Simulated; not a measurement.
CeB2Ir3 in space group P6/mmm (No. 191; Ir on 3g, B on 2c, Ce on 1a), r²SCAN (plane waves, PAW), all energies at zero smearing, with the estimated change up to a 700 eV cutoff added, with one set of potentials and settings (totals compare only within such a set). Cell of 6 atoms (3 Ir, 2 B, 1 Ce): -42753.488 eV.

```json
[
 {"element": "Ir", "reference phase": "Fm-3m, 1 atoms in the cell", "E (eV/atom)": "-11948.7272"},
 {"element": "B", "reference phase": "R-3m, 12 atoms in the cell", "E (eV/atom)": "-156.5544"},
 {"element": "Ce", "reference phase": "Fm-3m, 1 atoms in the cell", "E (eV/atom)": "-6589.7028"}
]
```

Formation energy per atom, worked out: (-42753.488 − 3×(-11948.7272) − 2×(-156.5544) − 1×(-6589.7028))/6 = -0.749 eV/atom (-72 kJ per mol of atoms), at 0 K, without zero-point energy or fitted corrections.

The workflow started from an entry of the Crystallography Open Database (COD). Whether it is the stable phase at ambient conditions was not checked. Symmetry was held in the r²SCAN relaxation; whether a distortion lowers the energy is not shown. Spin order of the final state: ferromagnetic, the only order run, not a proven ground state. The 4f shell is in the valence, and the state reached may lie above the lowest one. Other orbital occupations within this spin state were not tried. No Hubbard U is applied. The references are the lowest solids computed at this level, not always the standard phases. The fcc Ce reference was run without spin polarization, unlike the compound; if a magnetic state of Ce lies lower, the formation energy is less negative than given. Spin–orbit coupling is left out wherever it is not named.

Potentials: the later of the program's two PAW sets.
